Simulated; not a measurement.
# In3P and its competing phases

Theory: DFT PBE, scalar-relativistic, plane waves, PAW. All cells share a 420 eV cutoff and Γ-centred k meshes spaced at most about 0.3 Å⁻¹ (about 0.25 or finer for metals, 2π included). No spin polarisation.

The zero of energy is the elements' standard structures at the same level; no fitted shifts are applied. The references include black phosphorus.

Temperature and zero-point effects are left out. The reference form of P is held partly by dispersion forces, which this level lacks.

The competitors are the elements and 2 reference phases of this chemical system (from databases or known types: InP, InP3), relaxed at the same level; other known phases may be missing.

The candidate was reached from: random cell.

```cif
data_structure
_symmetry_space_group_name_H-M 'P 1'
_symmetry_Int_Tables_number 1
_cell_length_a 5.6201
_cell_length_b 5.6201
_cell_length_c 5.6201
_cell_angle_alpha 66.331
_cell_angle_beta 66.331
_cell_angle_gamma 66.331
_cell_volume 142.67
loop_
_atom_site_label
_atom_site_type_symbol
_atom_site_fract_x
_atom_site_fract_y
_atom_site_fract_z
_atom_site_occupancy
In1 In 0.00000 0.00000 0.50000 1
In2 In 0.50000 0.00000 0.00000 1
In3 In 0.00000 0.50000 0.00000 1
P1 P 0.00000 0.00000 0.00000 1
```

The lowest competing mixture at this composition:

```
phase      space group             source  share of atoms  ΔE_f (eV/atom)
   In                -            element          0.5000         -0.0017
  InP  F-43m (No. 216)  Materials Project          0.5000          -0.245
```

The lowest database cell of In (-0.0017) lies slightly below the reference, hence the non-zero entry.

Q: What are the hull's energy here, the candidate's formation energy and its margin?

A: The hull lies at -0.123 eV/atom, the weighted sum of the last column. The candidate has 0.411 eV/atom, which is 0.53 eV/atom above it. The candidate matches no cell in the subsets of the Crystallography Open Database and the Materials Project at hand. The margin is far too high for a likely synthesis.
